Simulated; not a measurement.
YN:
```
YN
1.0
    0.00000     2.44787     2.44787
    2.44787     0.00000     2.44787
    2.44787     2.44787     0.00000
Y N
1 1
Direct
  0.00000   0.00000   0.00000
  0.50000   0.50000   0.50000
```

Relaxed with r²SCAN.

Decompose the optical modes at the zone centre into irreducible representations, and say which are infrared and Raman allowed.

Point group m-3m: Γ_opt = T1u. Infrared: T1u. Raman: none.

Assign frequencies (DFPT, r²SCAN in a plane-wave PAW code; without the LO–TO term).

T1u 194 cm⁻¹.

Space group Fm-3m (rock salt). The cell was relaxed with r²SCAN under the symmetry of its start; of distortions, only those at the zone centre were tested. The run is not spin-polarised.

Potentials: the later of the program's two PAW sets.
